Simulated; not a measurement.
ZnCu2SnS4 (space group I-42m)

```xyz
8
Lattice="-2.7022 2.7022 5.4266 2.7022 -2.7022 5.4266 2.7022 2.7022 -5.4266" Properties=species:S:1:pos:R:3 pbc="T T T"
Zn     0.0000     0.0000     0.0000
Cu     2.7022     0.0000     2.7133
Cu     0.0000     2.7022     2.7133
Sn     0.0000     0.0000     5.4266
S     -1.3921     1.3921     6.8685
S      1.3921     1.3921     3.9846
S      1.3921    -1.3921     6.8685
S      1.3102     1.3102    -1.4420
```

E(V) scan at fixed shape, V₀ the volume above. The atoms relax within the cell's symmetry.

The numbers are results of r2SCAN (plane waves to 500 eV, PAW, scalar-relativistic), not measurements. k mesh 9×9×9 (Γ-centred), Fermi-Dirac smearing 0.05 eV. The energy includes the smearing's −TS. Stress and pressure are positive under compression. With the shape held, the modulus is that of even scaling; a crystal free to change shape is softer. This structure of ZnCu2SnS4 comes from the Materials Project and wasn't matched to a measured cell, so whether it has been observed is unchecked; the measured ambient cells at hand have space group No. 82. ZnCu2SnS4 is run without spin polarisation. ZnCu2SnS4 was relaxed with its symmetry unable to fall. The zero of ΔE is the relaxed starting cell.

| V (Å³/atom) | ΔE (meV/atom) |
|---|---|
| 18.624 | withheld |
| 18.921 | 10.6 |
| 19.218 | 4.6 |
| 19.515 | 1.1 |
| 19.813 | 0.0 |
| 20.110 | 1.0 |
| 20.407 | 4.1 |
| 20.704 | 8.9 |
| 21.001 | 15.4 |

Fit a third-order Birch-Murnaghan form (E₀, V₀, B₀, B₀′ free) to the given rows and predict ΔE at V = 18.624.

Least squares on the 8 given rows: ΔE = E₀ + (9V₀B₀/16)·y²·[2 + (B₀′ − 4)y], y = (V₀/V)^(2/3) − 1, with V₀ = 19.813 Å³/atom, B₀ = 77.53 GPa (160.2 GPa = 1 eV/Å³; the term in eV is multiplied by 1000), B₀′ = 4.76, E₀ = -0.01 meV/atom; root-mean-square residual 0.02 meV/atom. At 18.624 the fit gives 19.4 meV/atom; the calculation gives 19.4 meV/atom, the same to the digits shown. For the pressure the fit gives 5.56 GPa against the computed 5.55 GPa.

(A scan under strain: stresses follow from slopes of the energy per volume, elastic moduli from its curvatures.)
